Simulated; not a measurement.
A generated cell, not matched to a known phase here, of Mo2N: P-31m (No. 162), hP9; a = 5.1057 Å, b = 5.1057 Å, c = 4.7732 Å, α = 90.00°, β = 90.00°, γ = 120.00°; Mo 6k (0.325, 0.325, 0.252); N 2d (0.333, 0.667, 0.500); N 1a (0.000, 0.000, 0.000). Level of theory: PBEsol (plane waves to 420 eV, PAW, scalar-relativistic). Element references, the lowest calculated here: Mo (Im-3m), N (Pa-3); gases are represented by their molecular solids.

Q: Estimate the formation energy of this P-31m form of Mo2N from the elements that PBEsol returns for this input.

A: -0.41 eV/atom.

A lower structure of this composition may exist.

Static energies, no anion corrections, no zero-point energy. Values are rounded to 0.01 eV/atom. Not shown to be the ambient phase of their composition (a lower form may be missing, and a cell relaxed within its start's symmetry can be a saddle point): Mo2N (P-31m). The compounds carry no spin polarisation.
